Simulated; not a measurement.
YbBrO:
```yaml
crystal:
  lattice:
    - [3.75050, 0.00000, 0.00000]
    - [0.00000, 3.75050, 0.00000]
    - [0.00000, 0.00000, 8.44902]
  atoms:
    - { symbol: Br, position: [0.00000, 0.50000, 0.67257] }
    - { symbol: Br, position: [0.50000, 0.00000, 0.32743] }
    - { symbol: Yb, position: [0.00000, 0.50000, 0.13404], spin: 0.9 }
    - { symbol: Yb, position: [0.50000, 0.00000, 0.86596], spin: 0.9 }
    - { symbol: O, position: [0.00000, 0.00000, 0.00000], spin: 0.1 }
    - { symbol: O, position: [0.50000, 0.50000, 0.00000], spin: 0.1 }
```

Relaxed with r²SCAN+D4. Special points in fractions of this cell's reciprocal vectors: Γ (0.000, 0.000, 0.000); X (0.000, 0.500, 0.000); M (0.500, 0.500, 0.000); Z (0.000, 0.000, 0.500); R (0.000, 0.500, 0.500); A (0.500, 0.500, 0.500).

Q: List the band energies nearest the valence-band maximum at these points for the unnamed program at the r²SCAN+D4 level (PAW).

A: In eV from the valence-band maximum; about four levels below and three above (degenerate sets whole), none deeper than 8.9 eV; points with the same levels are listed once.

| k | below | above |
|---|---|---|
| Γ ↑ | -1.03 -1.03 -0.34 -0.34 -0.23 | 4.75 4.96 5.74 |
| X ↑ | -1.17 -1.17 -0.62 -0.62 | 6.09 6.09 6.42 6.42 |
| M ↑ | -1.03 -1.03 -0.99 -0.99 | 5.30 5.30 6.82 6.82 |
| Z ↑ | -0.75 -0.75 -0.48 -0.48 | 5.01 5.25 5.86 |
| R ↑ | -0.92 -0.92 -0.61 -0.61 | 6.03 6.03 6.64 6.64 |
| A ↑ | -0.99 -0.99 -0.98 -0.98 | 5.36 5.36 6.87 6.87 |
| Γ ↓ | -0.71 -0.71 -0.08 0.00 0.00 | 0.27 0.28 4.77 |
| X ↓ | -0.63 -0.63 -0.54 -0.54 | 0.42 0.42 6.19 6.19 |
| M ↓ | -0.77 -0.77 -0.74 -0.74 | 0.74 0.74 5.33 5.33 |
| Z ↓ | -0.70 -0.70 -0.59 -0.04 -0.04 | 0.27 0.28 5.04 |
| R ↓ | -0.55 -0.55 -0.53 -0.53 | 0.43 0.43 6.13 6.13 |
| A ↓ | -0.78 -0.78 -0.73 -0.73 | 0.74 0.74 5.39 5.39 |

Space group P4/nmm. The workflow started from an entry of the Crystallography Open Database (COD). Its standing as an ambient phase is unchecked. Symmetry was held in the r²SCAN+D4 relaxation; whether a distortion lowers the energy is not shown. Spin order of the final state: ferromagnetic, chosen from 2 collinear starts compared on coarse meshes (ties went to the first, and starts can fall back to one state), not a proven ground state. Caveat: open 4f shells can settle in a state that is not the lowest. Other orbital occupations within this spin state were not tried. No Hubbard U is applied. Scalar-relativistic: spin–orbit coupling is off unless named, which matters more the heavier the elements.

Potentials: the later of the program's two PAW sets.
